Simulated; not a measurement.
## YMg3: what symmetry allows forces and stress to be

```yaml
crystal:
  lattice:
    - [3.16604, 0.00000, 0.00000]
    - [-1.58302, 2.74187, 0.00000]
    - [0.00000, 0.00000, 10.79115]
  atoms:
    - { symbol: Y, position: [0.66667, 0.33333, 0.50000] }
    - { symbol: Mg, position: [0.66667, 0.33333, 0.00000] }
    - { symbol: Mg, position: [0.33333, 0.66667, 0.27446] }
    - { symbol: Mg, position: [0.33333, 0.66667, 0.72554] }
```

All numbers below come from DFT PBEsol, scalar-relativistic, plane waves, PAW.

Plane waves to 420 eV, a k mesh through Γ of 15×15×4 on the computed 4-atom cell and Gaussian smearing (0.10 eV); no spin polarisation.

This distorted cell has space group P-6m2, with 12 operations.

Problem. Without a calculation: in which directions can each atom feel a force?

Solution. A force must be left unchanged by every operation that keeps its atom in place, so it lies in the space that those operations leave fixed. Atoms that the group maps onto each other feel forces of one size.
| atom | site symmetry | operations at the site | equivalent to atom | allowed force (Cartesian) |
| --- | --- | --- | --- | --- |
| Y1 | -6m2 | 12 | 1 | none |
| Mg2 | -6m2 | 12 | 2 | none |
| Mg3 | 3m. | 6 | 3 | along (0.00, 0.00, 1.00) |
| Mg4 | 3m. | 6 | 3 | along (0.00, 0.00, 1.00) |

That leaves 1 independent force component of 12. A relaxation in this cell that keeps the symmetry moves the atoms in these directions alone.

Problem. And the stress tensor?

Solution. It must be invariant under the point group, which leaves 2 independent components: yz, xz, xy vanish; xx = yy.

Problem. Do the computed values obey this?

Solution. Yes. Forces (eV/Å):
```
Y1   0.000  0.000  0.000
Mg2  0.000  0.000  0.000
Mg3  0.000  0.000 -1.485
Mg4  0.000  0.000  1.485
```

Stress (GPa, compression positive, xx yy zz yz xz xy): 4.94 4.94 6.19 0.00 0.00 0.00. The program imposes the same operations on density, forces and stress, so this confirms the analysis and is no independent test of the calculation.

Run time: the PBEsol single point behind this (4 atoms in its input) took 14 s (wall time) on one thread (processor not recorded). The program was a development build.
